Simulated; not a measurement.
CuI:
```cif
data_Cu2I2
_chemical_formula_sum 'Cu2 I2'
_space_group_name_H-M_alt 'P 1'
_space_group_IT_number 1
_cell_length_a 4.28802
_cell_length_b 4.28802
_cell_length_c 7.05587
_cell_angle_alpha 90.000
_cell_angle_beta 90.000
_cell_angle_gamma 120.000
loop_
_space_group_symop_operation_xyz
  'x, y, z'
loop_
_atom_site_label
_atom_site_type_symbol
_atom_site_fract_x
_atom_site_fract_y
_atom_site_fract_z
_atom_site_occupancy
Cu1 Cu 0.66667 0.33333 0.87395 1
Cu2 Cu 0.33333 0.66667 0.37395 1
I1 I 0.66667 0.33333 0.50105 1
I2 I 0.33333 0.66667 0.00105 1
```

This is the PBE-relaxed structure.

Question: All from PBE in a plane-wave PAW code, unless another level is named. Estimate the electron effective mass.

Answer: 0.14, 0.16, 0.16 mₑ (principal values).

Question: Next, the band gap?

Answer: 1.14 eV (direct).

Question: Give the weight of the conduction-edge state by species (Voronoi cells).

Answer: Cu 65 %, I 35 %.

Space group P6_3mc (wurtzite). The workflow started from a Materials Project entry (that database holds measured and hypothetical structures alike); the Crystallography Open Database files this formula in space group No. 186, but the cells were not matched. It is not the phase usual at ambient conditions (space group No. 216). The PBE relaxation kept the symmetry of its start; its stability against distortions is not shown here. No spin polarisation was allowed. Scalar-relativistic: spin–orbit coupling is off unless named, which matters more the heavier the elements.

Potentials: the later of the program's two PAW sets.
